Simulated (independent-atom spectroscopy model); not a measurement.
**Data sheet for CaFeSO from an independent-atom model**

Density 3.457 g/cm³ (from a cell in the Crystallography Open Database); formula mass 144 g/mol; mass fractions Ca 27.8 %, Fe 38.8 %, S 22.3 %, O 11.1 %.

**Core-loss edges.** Calculated core-loss signals from Born partial cross sections, each subshell integrated from its own tabulated edge; fine structure, white lines and giant resonances are missing. Listed are K, p, d and f edges from 35 to 3200 eV; where a pair is split by more than 0.35 of the window only the lower edge is given, and overlap of windows is ignored.

Conditions: 300 keV beam, collection semi-angle 10 mrad, window 100 eV.

```csv
edge (eV),assignment,relative intensity,cross section (b)
53,"Fe M2,3",78.6,31000
162,"S L2,3",100.0,39400
346,"Ca L2,3",26.6,10500
532,O K,3.3,1290
707,"Fe L2,3",5.7,2260
2472,S K,0.068,27.0
```

**Electron mean free paths.** Calculated: TPP-2M for λ, Dirac partial waves of free atoms for elastic scattering, and the effective attenuation length L = λ(1 − 0.738 ω), ω being the single-scattering albedo. The TPP-2M gap parameter is set to 0, which shortens the paths if the solid is an insulator. Both formulas are extrapolated above 2 keV.

TPP-2M valence count per formula unit: 22; free-electron plasmon energy 20.9 eV.

| energy (eV) | inelastic λ (nm) | elastic (nm) | transport (nm) | albedo | attenuation length (nm) |
| --- | --- | --- | --- | --- | --- |
| 100 | 0.526 | 0.329 | 0.717 | 0.423 | 0.362 |
| 1000 | 2.15 | 1.16 | 9.39 | 0.186 | 1.86 |
| 2000 | 3.72 | 1.84 | 26.0 | 0.125 | 3.37 |
| 3000 | 5.17 | 2.45 | 48.6 | 0.096 | 4.80 |
| 3460 | 5.81 | 2.73 | 61.1 | 0.087 | 5.44 |
| 5000 | 7.89 | 3.59 | 110 | 0.067 | 7.50 |
| 6790 | 10.2 | 4.57 | 183 | 0.053 | 9.81 |
| 8000 | 11.7 | 5.21 | 240 | 0.047 | 11.3 |

**X-ray optical constants.** With n = 1 − δ + iβ, δ and β are computed by summing Henke factors over the formula unit; they are rough near edges. The attenuation length counts photoabsorption alone, and no critical angle is given where β exceeds 0.3 δ.

| hν (eV) | δ | β | attenuation length (μm) | critical angle (°) |
| --- | --- | --- | --- | --- |
| 125 | 1.851e-02 | 8.617e-03 | 0.0916 | – |
| 300 | 4.401e-03 | 1.917e-03 | 0.172 | – |
| 392.4 | 2.864e-03 | 1.633e-03 | 0.154 | – |
| 676.8 | 1.073e-03 | 3.676e-04 | 0.397 | – |
| 929.7 | 7.370e-04 | 2.590e-04 | 0.410 | – |
| 1230 | 4.469e-04 | 9.817e-05 | 0.817 | 1.71 |
| 6930.3 | 1.398e-05 | 6.188e-07 | 23.0 | 0.303 |
| 12398.4 | 4.595e-06 | 1.574e-07 | 50.6 | 0.174 |
| 16600 | 2.559e-06 | 5.144e-08 | 116 | 0.130 |

The total electron density is 1.01 per Å³.

**Photoelectron survey.** Peak areas are calculated for a homogeneous solid (computed cross sections, dipole angular factors, TPP-2M paths, tabulated binding energies of the elements, no chemical shifts). The TPP-2M gap parameter is set to 0, which shortens the paths if the solid is an insulator. Listed are full shells bound by more than 14 eV, with kinetic energy above 150 eV and area above 1 % of the strongest (a doublet is listed only if both partners pass the cuts on binding and kinetic energy, and then whole if its stronger partner passes 1 %); Auger lines and the 2s levels of N, O and F are left out, and shallow levels are bands in real solids.

Conditions: photon energy 1486.7 eV, 45° between source and analyser.

| binding energy (eV) | assignment | relative intensity |
| --- | --- | --- |
| 25.4 | Ca 3p | 8.0 |
| 44.3 | Ca 3s | 4.9 |
| 52.7 | Fe 3p | 25.1 |
| 91.3 | Fe 3s | 10.2 |
| 162.5 | S 2p3/2 | 16.5 |
| 163.6 | S 2p1/2 | 8.4 |
| 230.9 | S 2s | 18.2 |
| 346.2 | Ca 2p3/2 | 42.7 |
| 349.7 | Ca 2p1/2 | 21.9 |
| 438.4 | Ca 2s | 28.8 |
| 532.0 | O 1s | 29.7 |
| 706.8 | Fe 2p3/2 | 100.0 |
| 719.9 | Fe 2p1/2 | 51.3 |
| 844.6 | Fe 2s | 34.8 |
